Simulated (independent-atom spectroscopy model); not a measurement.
Simulated ion backscattering from a thin film (Rutherford cross sections with L'Ecuyer screening, mean atomic weights, no energy loss or resonances); ideal resolution, and atoms about as light as the ion give no peak. Conditions: 2 MeV ⁴He ions, scattering angle 170°.

Q: Which composition gives this spectrum?

| energy (keV) | relative intensity |
| --- | --- |
| 1194 | 18.9 |
| 1527 | 100.0 |
| 1801 | 68.0 |

In this model the signal per atom, relative to the largest, is 0.0555 for the peak at 1194, 0.184 for the peak at 1527, 1.00 for the peak at 1801.

A. EuCo₂P₂
B. EuCo₈P₅
C. Eu₂Co₁₀P₅
D. Eu₂Co₁₂P₇

A: B. Assignments: 1194 P, 1527 Co, 1801 Eu. Intensity over signal per atom gives P 18.9/0.0555 ≈ 340, Co 100.0/0.184 ≈ 540, Eu 68.0/1.00 ≈ 68, in the ratio 5 : 8 : 1.
